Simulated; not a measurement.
Property card for CoP

CoP:
```cif
data_CoP
_chemical_formula_sum 'Co1 P1'
_space_group_name_H-M_alt 'Pm-3m'
_space_group_IT_number 221
_space_group_name_Hall '-P 4 2 3'
_cell_length_a 2.76728
_cell_length_b 2.76728
_cell_length_c 2.76728
_cell_angle_alpha 90.000
_cell_angle_beta 90.000
_cell_angle_gamma 90.000
loop_
_atom_site_label
_atom_site_type_symbol
_atom_site_symmetry_multiplicity
_atom_site_Wyckoff_symbol
_atom_site_fract_x
_atom_site_fract_y
_atom_site_fract_z
_atom_site_occupancy
Co1 Co 1 a 0.00000 0.00000 0.00000 1
P1 P 1 b 0.50000 0.50000 0.50000 1
```

Space group Pm-3m (No. 221), CsCl type; conventional cell a = b = c = 2.767 Å, α = β = γ = 90.00°.

Method: the unnamed program at the PBEsol level (PAW). Structure relaxed to zero pressure with the same functional. Other levels are named where they apply.

**Cell and energy**

| Property | Result |
|---|---|
| Volume per atom | 10.60 Å³ |
| Density | 7.05 g/cm³ |
| Formation energy from the elements (no fitted shifts) | -0.20 eV/atom |

**Electronic structure**

| Quantity | Result |
|---|---|
| Electronic character | metallic (no gap) |
| Density of states at the Fermi level | 0.84 states/eV per atom (mean over ±0.08 eV) |

**Magnetism**

| Item | Result |
|---|---|
| Magnetic order | non-magnetic (starting moments vanished) |

**Mechanics**

| Property | Result |
|---|---|
| Bulk modulus (Birch–Murnaghan fit) | 2190 kbar |
| Pressure derivative B′ | 4.6 |
| Elastic constants (relaxed ions, GPa) | C11 = 243, C12 = 203, C44 = 74.1 |
| Mechanical stability | stable (all eigenvalues of C positive) |
| Hill bulk and shear moduli | 216 and 43.7 GPa |
| Young's modulus | 123 GPa |
| Poisson's ratio | 0.41 |
| Debye temperature from the elastic constants | 382 K |

**Phonons**

| Item | Value |
|---|---|
| Highest zone-centre frequency | 128 cm⁻¹ |
| Zone-centre stability | no imaginary mode at Γ |

A made-up cell: these elements were put on the sites of a structure type; neither database checked (COD, Materials Project) lists it. COD files the formula under space group No. 62, so this cell is another polymorph or a model. Its standing as an ambient phase is unchecked. The PBEsol relaxation kept the symmetry of its start. The workflow began spin-polarised and lost its moments. As this level gives no gap, shear constants depend on the k-mesh and smearing (Fermi–Dirac, 0.1 eV here). As this level gives no gap, phonon frequencies hold no LO–TO term and depend on the k-mesh and smearing (Fermi–Dirac, 0.1 eV here). On the denser mesh and wider smearing of the elastic run this cell carries a stress of 0.6 GPa. The references are the lowest solids computed at this level, not always the standard phases.

Potentials: the earlier of the program's two PAW sets. The files were generated under PBE; for other functionals the program regenerates the frozen cores, and for LDA and PBEsol the local potential too.
